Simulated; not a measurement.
Ga2Se3:
```
CELL_PARAMETERS angstrom
      3.32524     5.82480     0.00000
     -3.32524     5.82480     0.00000
     -2.14449     0.00000     6.28112
ATOMIC_POSITIONS crystal
  Ga 0.27887 0.21834 0.50498
  Ga 0.78166 0.72113 0.00498
  Ga 0.58579 0.58569 0.50119
  Ga 0.41431 0.41421 0.00119
  Se 0.74902 0.40675 0.88922
  Se 0.59325 0.25098 0.38922
  Se 0.21100 0.95378 0.35822
  Se 0.04622 0.78900 0.85822
  Se 0.90303 0.62268 0.39398
  Se 0.37732 0.09697 0.89398
```

Relaxed with PBEsol. Special points in fractions of this cell's reciprocal vectors: Γ (0.000, 0.000, 0.000); Y (0.500, 0.500, 0.000); M (0.500, 0.500, 0.500); A (0.000, 0.000, 0.500); L2 (0.000, 0.500, 0.500); V2 (0.000, 0.500, 0.000).

Question: List the band energies nearest the valence-band maximum at these points for DFT-PBEsol with PAW potentials.

Answer: In eV from the valence-band maximum; about four levels below and three above (degenerate sets whole), none deeper than 8.9 eV; points with the same levels are listed once.

| k | below | above |
|---|---|---|
| Γ | -0.99 -0.53 -0.21 0.00 | 1.08 1.59 2.39 |
| Y | -1.25 -1.23 -0.62 -0.19 | 1.58 1.86 2.10 |
| M | -1.82 -1.82 -0.88 -0.88 | 2.52 2.52 2.73 2.73 |
| A | -1.00 -1.00 -0.46 -0.46 | 2.04 2.04 2.71 2.71 |
| L2 | -1.49 -1.24 -0.82 -0.54 | 1.50 1.80 2.09 |
| V2 | -1.74 -1.51 -0.94 -0.21 | 2.34 2.49 2.61 |

Space group Cc. The workflow started from a Materials Project entry (that database holds measured and hypothetical structures alike); the Crystallography Open Database files this formula in space group No. 9, but the cells were not matched. Its standing as an ambient phase is unchecked. The cell was relaxed with PBEsol under the symmetry of its start; whether a distortion lowers the energy is not shown. Scalar-relativistic: spin–orbit coupling is off unless named, which matters more the heavier the elements.

Potentials: the later of the program's two PAW sets.
